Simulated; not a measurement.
Unnamed-code input:

Unnamed-code input:
```yaml
crystal:
  lattice:
    - [1.54141, -4.68696, 0.0]
    - [1.54141, 4.68696, 0.0]
    - [0.0, 0.0, 3.86862]
  atoms:
    - { symbol: W, position: [0.639, 0.361, 0.25] }
    - { symbol: Ru, position: [0.918, 0.082, 0.25] }
    - { symbol: W, position: [0.361, 0.639, 0.75] }
    - { symbol: Ru, position: [0.082, 0.918, 0.75] }
kpoints:
  mp_grid: { grid: [11, 11, 9] }
basis: { xc_grid: 2 }
hamiltonian:
  xc: pbesol
  pseudopotentials: { paw: { folder: ./paw }, kind: paw }
scf:
  occupations: { method: gaussian, width: 0.1 }
relax:
  f_tol: 0.02
  max_steps: 150
  cell: {}
output: { eigenvalues: true }
```

Output (shortened):

```
Relaxation: its limit of steps is 150 (relax.max_steps)
Pseudopotentials: kind: paw
Pseudopotential: W, paw, valence charge 14
Pseudopotential: Ru, paw, valence charge 16
Functional definition: PBEsol
Crystal: 4 atoms, lattice volume = 55.898 Å³
Basis set: ecut = 420 eV, 1079 PW (Γ), exchange–correlation on 72×72×54 points (8 copies of the dense FFT grid, shifted against one another)
Bands: 36, of which v1, the nominal top of the filled ones, is band 30 counted from 1 (29 counted from 0)
Symmetry: 8 space group operations
Space group: Cmcm (ITA 63), of the structure as read, at distance tolerance 3.8e-5 Å
k-points: 180 of 1089
PAW frozen core: W, regenerated for the run's functional, and the local potential with it
PAW frozen core: Ru, regenerated for the run's functional, and the local potential with it
Initial density: superposition of atomic densities (chi_scale 0.1, normalization cell, long waves kept (reshape's long-wave potential 0.00 eV rms))
Initial wavefunctions: pseudopotential atomic-orbital guess
Eigensolver: davidson
Functional: x = pbesol(κ = 0.804, μ = 0.12345679012345678), c = pbesol(β = 0.046)
all-band conjugate gradients solve this SCF's bands
SCF 1 converged in 7 iterations: F = -32145.787862 eV  dr2 = 4.64e-8
relax step   1: F+E_penalty+E_count = -32145.78786158 eV  Δ(F+E_penalty+E_count) = +0.000e0 eV  max|allowed force component| = 2.829e0 eV/Å  Δτ_max = 0.0000 Å  P = +36.589 GPa  Ω = 55.898 Å³  (7 SCF iters, dr2 threshold 1.00e-7 eV, accepted)
density extrapolation: transplant  |δρ|_rms = 6.099e-2 e/Å³  SAD shift = 2.088e-1 e/Å³
Crystal: 4 atoms, lattice volume = 60.593 Å³
Basis set: ecut = 420 eV, 1193 PW (Γ), exchange–correlation on 72×72×54 points (8 copies of the dense FFT grid, shifted against one another)
Initial density: handed on by an earlier stage of this run
Initial wavefunctions: those handed on with the density
SCF 2 converged in 6 iterations: F = -32146.884389 eV  dr2 = 1.43e-7
relax step   2: F+E_penalty+E_count = -32146.88438893 eV  Δ(F+E_penalty+E_count) = -1.097e0 eV  max|allowed force component| = 6.516e-1 eV/Å  Δτ_max = 0.0818 Å  P = +0.061 GPa  Ω = 60.593 Å³  energy of the carried Pulay correction = -6.207e-3 eV  (6 SCF …
density extrapolation: transplant  |δρ|_rms = 5.987e-2 e/Å³  SAD shift = 1.124e-1 e/Å³
Crystal: 4 atoms, lattice volume = 59.724 Å³
Basis set: ecut = 420 eV, 1153 PW (Γ), exchange–correlation on 72×72×54 points (8 copies of the dense FFT grid, shifted against one another)
SCF 3 converged in 6 iterations: F = -32147.254110 eV  dr2 = 4.40e-8
relax step   3: F+E_penalty+E_count = -32147.25410985 eV  Δ(F+E_penalty+E_count) = -3.697e-1 eV  max|allowed force component| = 3.147e-1 eV/Å  Δτ_max = 0.0478 Å  P = +0.886 GPa  Ω = 59.724 Å³  energy of the carried Pulay correction = -5.097e-3 eV  (6 SCF …
density extrapolation: transplant  |δρ|_rms = 5.949e-2 e/Å³  SAD shift = 1.139e-1 e/Å³
Crystal: 4 atoms, lattice volume = 58.830 Å³
Basis set: ecut = 420 eV, 1155 PW (Γ), exchange–correlation on 72×72×54 points (8 copies of the dense FFT grid, shifted against one another)
the search or the solves at the SCF's close seem to have found levels that the self-consistency loop had missed (the run counts 1) …
SCF 4 converged in 6 iterations: F = -32147.445801 eV  dr2 = 2.25e-8
relax step   4: F+E_penalty+E_count = -32147.44580091 eV  Δ(F+E_penalty+E_count) = -1.917e-1 eV  max|allowed force component| = 2.436e-1 eV/Å  Δτ_max = 0.0442 Å  P = +2.969 GPa  Ω = 58.830 Å³  energy of the carried Pulay correction = -3.936e-3 eV  (6 SCF …
density extrapolation: transplant  |δρ|_rms = 5.861e-2 e/Å³  SAD shift = 8.035e-2 e/Å³
Crystal: 4 atoms, lattice volume = 59.774 Å³
Basis set: ecut = 420 eV, 1183 PW (Γ), exchange–correlation on 72×72×54 points (8 copies of the dense FFT grid, shifted against one another)
the search or the solves at the SCF's close seem to have found levels that the self-consistency loop had missed (the run counts 1) …
SCF 5 converged in 6 iterations: F = -32147.456715 eV  dr2 = 4.45e-9
relax step   5: F+E_penalty+E_count = -32147.45671473 eV  Δ(F+E_penalty+E_count) = -1.091e-2 eV  max|allowed force component| = 1.720e-2 eV/Å  Δτ_max = 0.0265 Å  P = -2.878 GPa  Ω = 59.774 Å³  energy of the carried Pulay correction = -5.162e-3 eV  (6 SCF …
density extrapolation: transplant  |δρ|_rms = 5.782e-2 e/Å³  SAD shift = 3.282e-2 e/Å³
Crystal: 4 atoms, lattice volume = 59.146 Å³
Basis set: ecut = 420 eV, 1167 PW (Γ), exchange–correlation on 72×72×54 points (8 copies of the dense FFT grid, shifted against one another)
SCF 6 converged in 6 iterations: F = -32147.467124 eV  dr2 = 4.55e-9
relax step   6: F+E_penalty+E_count = -32147.46712444 eV  Δ(F+E_penalty+E_count) = -1.041e-2 eV  max|allowed force component| = 1.090e-1 eV/Å  Δτ_max = 0.0136 Å  P = +0.443 GPa  Ω = 59.146 Å³  energy of the carried Pulay correction = -4.349e-3 eV  (6 SCF …
density extrapolation: transplant  |δρ|_rms = 5.787e-2 e/Å³  SAD shift = 9.573e-3 e/Å³
Crystal: 4 atoms, lattice volume = 59.215 Å³
SCF 7 converged in 6 iterations: F = -32147.467967 eV  dr2 = 3.10e-10
relax step   7: F+E_penalty+E_count = -32147.46796697 eV  Δ(F+E_penalty+E_count) = -8.425e-4 eV  max|allowed force component| = 7.298e-2 eV/Å  Δτ_max = 0.0044 Å  P = +0.011 GPa  Ω = 59.215 Å³  energy of the carried Pulay correction = -4.438e-3 eV  (6 SCF …
density extrapolation: transplant  |δρ|_rms = 5.782e-2 e/Å³  SAD shift = 2.003e-2 e/Å³
Crystal: 4 atoms, lattice volume = 59.194 Å³
SCF 8 converged in 6 iterations: F = -32147.469009 eV  dr2 = 2.16e-9
relax step   8: F+E_penalty+E_count = -32147.46900925 eV  Δ(F+E_penalty+E_count) = -1.042e-3 eV  max|allowed force component| = 5.718e-2 eV/Å  Δτ_max = 0.0074 Å  P = -0.077 GPa  Ω = 59.194 Å³  energy of the carried Pulay correction = -4.411e-3 eV  (6 SCF …
density extrapolation: transplant  |δρ|_rms = 5.765e-2 e/Å³  SAD shift = 1.143e-1 e/Å³
Crystal: 4 atoms, lattice volume = 59.078 Å³
Basis set: ecut = 420 eV, 1159 PW (Γ), exchange–correlation on 72×72×54 points (8 copies of the dense FFT grid, shifted against one another)
the search or the solves at the SCF's close seem to have found levels that the self-consistency loop had missed (the run counts 1) …
SCF 9 converged in 6 iterations: F = -32147.474374 eV  dr2 = 6.91e-9
relax step   9: F+E_penalty+E_count = -32147.47437424 eV  Δ(F+E_penalty+E_count) = -5.365e-3 eV  max|allowed force component| = 1.622e-1 eV/Å  Δτ_max = 0.0418 Å  P = -0.325 GPa  Ω = 59.078 Å³  energy of the carried Pulay correction = -4.260e-3 eV  (6 SCF …
density extrapolation: transplant  |δρ|_rms = 5.664e-2 e/Å³  SAD shift = 5.392e-1 e/Å³
Crystal: 4 atoms, lattice volume = 58.438 Å³
Basis set: ecut = 420 eV, 1139 PW (Γ), exchange–correlation on 72×72×54 points (8 copies of the dense FFT grid, shifted against one another)
SCF 10 converged in 6 iterations: F = -32147.316905 eV  dr2 = 1.88e-7
relax step  10: F+E_penalty+E_count = -32147.31690545 eV  Δ(F+E_penalty+E_count) = +1.575e-1 eV  max|allowed force component| = 1.708e0 eV/Å  Δτ_max = 0.1952 Å  P = +3.720 GPa  Ω = 58.438 Å³  energy of the carried Pulay correction = -3.421e-3 eV  (6 SCF …
density extrapolation: transplant  |δρ|_rms = 5.437e-2 e/Å³  SAD shift = 4.998e-1 e/Å³
Crystal: 4 atoms, lattice volume = 59.032 Å³
the search or the solves at the SCF's close seem to have found levels that the self-consistency loop had missed (the run counts 2) …
SCF 11 converged in 9 iterations: F = -32147.479734 eV  dr2 = 2.87e-12
relax step  11: F+E_penalty+E_count = -32147.47973435 eV  Δ(F+E_penalty+E_count) = -5.360e-3 eV  max|allowed force component| = 1.490e-1 eV/Å  Δτ_max = 0.0138 Å  P = -0.385 GPa  Ω = 59.032 Å³  energy of the carried Pulay correction = -4.201e-3 eV  (9 SCF iters, accepted)
density extrapolation: transplant  |δρ|_rms = 5.621e-2 e/Å³  SAD shift = 2.108e-1 e/Å³
Crystal: 4 atoms, lattice volume = 58.647 Å³
SCF 12 converged in 6 iterations: F = -32147.507485 eV  dr2 = 1.43e-8
relax step  12: F+E_penalty+E_count = -32147.50748526 eV  Δ(F+E_penalty+E_count) = -2.775e-2 eV  max|allowed force component| = 5.922e-2 eV/Å  Δτ_max = 0.0663 Å  P = +0.523 GPa  Ω = 58.647 Å³  energy of the carried Pulay correction = -3.696e-3 eV  (6 SCF …
density extrapolation: transplant  |δρ|_rms = 5.455e-2 e/Å³  SAD shift = 9.544e-2 e/Å³
Crystal: 4 atoms, lattice volume = 58.677 Å³
Basis set: ecut = 420 eV, 1143 PW (Γ), exchange–correlation on 72×72×54 points (8 copies of the dense FFT grid, shifted against one another)
SCF 13 converged in 6 iterations: F = -32147.504316 eV  dr2 = 4.62e-9
relax step  13: F+E_penalty+E_count = -32147.50431644 eV  Δ(F+E_penalty+E_count) = +3.169e-3 eV  max|allowed force component| = 1.540e-1 eV/Å  Δτ_max = 0.0295 Å  P = +0.143 GPa  Ω = 58.677 Å³  energy of the carried Pulay correction = -3.736e-3 eV  (6 SCF …
density extrapolation: transplant  |δρ|_rms = 5.399e-2 e/Å³  SAD shift = 7.245e-2 e/Å³
Crystal: 4 atoms, lattice volume = 58.791 Å³
SCF 14 converged in 8 iterations: F = -32147.508574 eV  dr2 = 1.19e-12
relax step  14: F+E_penalty+E_count = -32147.50857391 eV  Δ(F+E_penalty+E_count) = -1.089e-3 eV  max|allowed force component| = 1.804e-2 eV/Å  Δτ_max = 0.0108 Å  P = -0.351 GPa  Ω = 58.791 Å³  energy of the carried Pulay correction = -3.885e-3 eV  (8 SCF iters, accepted)
density extrapolation: transplant  |δρ|_rms = 5.431e-2 e/Å³  SAD shift = 8.179e-3 e/Å³
Crystal: 4 atoms, lattice volume = 58.666 Å³
SCF 15 converged in 6 iterations: F = -32147.508707 eV  dr2 = 5.80e-11
relax step  15: F+E_penalty+E_count = -32147.50870669 eV  Δ(F+E_penalty+E_count) = -1.328e-4 eV  max|allowed force component| = 6.542e-3 eV/Å  Δτ_max = 0.0030 Å  P = +0.395 GPa  Ω = 58.666 Å³  energy of the carried Pulay correction = -3.721e-3 eV  (6 SCF …
density extrapolation: transplant  |δρ|_rms = 5.438e-2 e/Å³  SAD shift = 3.455e-3 e/Å³
Crystal: 4 atoms, lattice volume = 58.733 Å³
SCF 16 converged in 6 iterations: F = -32147.508781 eV  dr2 = 4.47e-12
relax step  16: F+E_penalty+E_count = -32147.50878118 eV  Δ(F+E_penalty+E_count) = -2.073e-4 eV  max|allowed force component| = 1.758e-3 eV/Å  Δτ_max = 0.0021 Å  P = -0.008 GPa  Ω = 58.733 Å³  energy of the carried Pulay correction = -3.809e-3 eV  (6 SCF iters, accepted)
Crystal: 4 atoms, lattice volume = 58.733 Å³
Basis set: ecut = 420 eV, 1139 PW (Γ), exchange–correlation on 72×72×60 points (8 copies of the dense FFT grid, shifted against one another)
Initial wavefunctions: pseudopotential atomic-orbital guess (no wavefunctions were taken with the density)
SCF 17 converged in 6 iterations: F = -32147.522895 eV  dr2 = 8.92e-12
relax step  17: F+E_penalty+E_count = -32147.52289530 eV  Δ(F+E_penalty+E_count) = -1.411e-2 eV  max|allowed force component| = 4.486e-3 eV/Å  Δτ_max = 0.0000 Å  P = +0.162 GPa  Ω = 58.733 Å³  stress off target by 4.41e-1 GPa  SCF on the basis re-selected at …
density extrapolation: transplant  |δρ|_rms = 5.442e-2 e/Å³  SAD shift = 5.921e-3 e/Å³
Crystal: 4 atoms, lattice volume = 58.753 Å³
SCF 18 converged in 6 iterations: F = -32147.523020 eV  dr2 = 3.17e-11
relax step  18: F+E_penalty+E_count = -32147.52301975 eV  Δ(F+E_penalty+E_count) = -1.244e-4 eV  max|allowed force component| = 1.259e-3 eV/Å  Δτ_max = 0.0018 Å  P = +0.017 GPa  Ω = 58.753 Å³  energy of the carried Pulay correction = -1.971e-5 eV  (6 SCF …
Crystal: 4 atoms, lattice volume = 58.753 Å³
SCF 19 converged in 7 iterations: F = -32147.523038 eV  dr2 = 3.94e-16
relax step  19: F+E_penalty+E_count = -32147.52303780 eV  Δ(F+E_penalty+E_count) = -1.805e-5 eV  max|allowed force component| = 1.259e-3 eV/Å  Δτ_max = 0.0000 Å  P = +0.017 GPa  Ω = 58.753 Å³  stress off target by 3.07e-2 GPa  SCF on the basis re-selected at …
SCF converged after 7 iterations
Stability not checked: this state was not tested for a lower state beside it, because too few of the mixer's solves of this state at the end of the SCF gave a …
Free energy (F): -32147.523038 eV
Harris-Foulkes:  -32147.523038 eV  (|F-HF|=3.64e-12)
Internal energy: -32147.502438 eV  (E = F + TS)
E sigma→0 (E₀):  -32147.512738 eV
Entropy (-TS):   -0.020600 eV (-5.150 meV/atom)
Fermi energy:    22.506532 eV
--- Per-component energies (eV) ---
  E_band       = -288.623402
  E_kinetic    = 1766.469806
  E_local      = -3801.773993  (includes V_loc(G=0)·N_el)
  E_nonlocal   = 784.367334
  E_hartree    = 1378.886112
  E_xc         = -870.793245
  E_vxc        = -892.343421  (∫ρ·V_xc dr)
  E_paw        = -23783.010791  (= ΣΔE_a)
  E_vpaw       = -903.116922  (= ΣTr[D̂ρ^β])
  E_aug_tail   = 0.001568  (compensation charges beyond the density's cutoff)
  E_ewald      = -7622.599538
  E_core_change = 0.950309  (= ΣΔE_core)
  E_smearing   = -0.020600  (= −TS)
  E_closure    = 0.000000  (closes the sum)
  Σ components = -32147.523038   (vs F -32147.523038, Δ=0.00e0)
--- Forces (eV/Å), atoms counted from 1 ---
  atom   1  W      0.00000000     0.00048227     0.00000000
  atom   2  Ru     0.00000000    -0.00125851     0.00000000
  atom   3  W      0.00000000    -0.00048227     0.00000000
  atom   4  Ru     0.00000000     0.00125851     0.00000000
  max |Σ_I F_I| component: 0.00e0 eV/Å
--- Stress (GPa, compression-positive) ---
        0.030664       0.000000       0.000000
        0.000000      -0.005920       0.000000
        0.000000       0.000000       0.026005
  P = ⅓ Tr σ = 0.0169 GPa (0.169 kbar)
  The stress holds the Pulay correction. Without it, at fixed plane waves, as pw.x and ABINIT print it: P = -0.1479 GPa
  The stress includes an estimate of the error left by incomplete SCF convergence (largest component 0.0000 GPa).
--- Band table (eV; the first three rows and the last of 180) ---
  k-point 0: bands = ["-51.2885", "-51.2410", "-50.1475", "-50.0410", "-20.5799", "-20.3246", "-20.1433", "-19.9285", "-19.8284", "-19.7331", "-15.6469", "-15.5534", "-15.3721", "-15.2974", "-15.0876", "-14.9787", "13.7569", "16.3276", "17.6191", "18.0020", …
  k-point 1: bands = ["-51.2868", "-51.2422", "-50.1447", "-50.0445", "-20.5743", "-20.3402", "-20.1340", "-19.9256", "-19.8254", "-19.7357", "-15.6479", "-15.5540", "-15.3673", "-15.3041", "-15.0847", "-14.9824", "13.9063", "16.3088", "17.5019", "17.6437", …
  k-point 2: bands = ["-51.2820", "-51.2457", "-50.1362", "-50.0546", "-20.5590", "-20.3790", "-20.1062", "-19.9241", "-19.8166", "-19.7435", "-15.6480", "-15.5594", "-15.3562", "-15.3190", "-15.0763", "-14.9929", "14.3338", "16.2058", "17.2174", "17.5724", …
  k-point 179: bands = ["-51.2641", "-51.2573", "-50.1094", "-50.0892", "-20.4773", "-20.4363", "-20.0035", "-19.9666", "-19.7884", "-19.7712", "-15.6758", "-15.6539", "-15.3532", "-15.3381", "-15.0433", "-15.0263", "16.3307", "16.6987", "17.2935", "17.6415", …
  band table: 36 of 36 bands, residual norms ≤ 1.0e-3 eV
--- Relaxed structure (17 steps of the walk, 14 accepted, 2 SCFs on fresh bases) ---
  F+E_penalty+E_count = -32147.52303780 eV   max|allowed force component| = 1.259e-3 eV/Å   (the final SCF, on the basis selected at the relaxed cell)
to start a new deck from the relaxed geometry:
  cell:  # Å, volume = 58.7528 Å³
    - [1.3755128844533753, -4.979460401429015, 0.0]
    - [1.3755128844533753, 4.979460401429015, 0.0]
    - [0.0, 0.0, 4.288957591900856]
  atoms:
    - { symbol: W, position: [0.6715396864627109, 0.3284603135372891, 0.25] }
    - { symbol: Ru, position: [0.9316193297779967, 0.06838067022200339, 0.25] }
    - { symbol: W, position: [0.3284603135372891, 0.6715396864627109, 0.75] }
    - { symbol: Ru, position: [0.06838067022200339, 0.9316193297779967, 0.75] }
```

Cost: about 10 core-minutes (a rough figure) on shared cores.

The start of the workflow was typed in or built on a structure type; neither database checked (COD, Materials Project) lists it. Its standing as an ambient phase is unchecked. Symmetry was held in the PBEsol relaxation; its stability against distortions is not shown here. No spin polarisation was allowed. Its formation energy is positive at this level, so the cell may be metastable or incomplete. Scalar-relativistic: spin–orbit coupling is off unless named, which matters more the heavier the elements.

Potentials: the earlier of the program's two PAW sets. The files were generated under PBE; for other functionals the program regenerates the frozen cores, and for LDA and PBEsol the local potential too.

The unnamed code is a plane-wave DFT program.
